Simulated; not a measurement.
Given:

ZrN in space group Pm-3m (No. 221; Zr on 3c, N on 3d), a = 4.4318 Å, b = 4.4318 Å, c = 4.4318 Å, α = 90.00°, β = 90.00°, γ = 90.00°.

This is the PBEsol-relaxed structure.

### Question
All from PBEsol (plane waves, PAW), unless another level is named. Estimate the electronic character.

### Answer
metallic (no gap).

### Question
Next, the density of states at the Fermi level?

### Answer
0.81 states/eV per atom (mean over ±0.08 eV).

### Question
Next, the formation energy from the elements (no fitted shifts)?

### Answer
-0.76 eV/atom.

### Question
Predict the gap with spin–orbit coupling.

### Answer
none (metallic).

The start of the workflow was typed in or built on a structure type; neither database checked (COD, Materials Project) lists it. It is not the phase usual at ambient conditions (space group No. 225). The PBEsol relaxation kept the symmetry of its start; whether a distortion lowers the energy is not shown. The run is not spin-polarised. The volume moved by 17 % from the start of the relaxation. With an odd number of electrons in the cell and no spin polarisation, the count alone makes it a metal. The references are the lowest solids computed at this level, not always the standard phases (solids in place of the gases). Scalar-relativistic: spin–orbit coupling is off unless named, which matters more the heavier the elements.

Potentials: the earlier of the program's two PAW sets. The files were generated under PBE; for other functionals the program regenerates the frozen cores, and for LDA and PBEsol the local potential too.
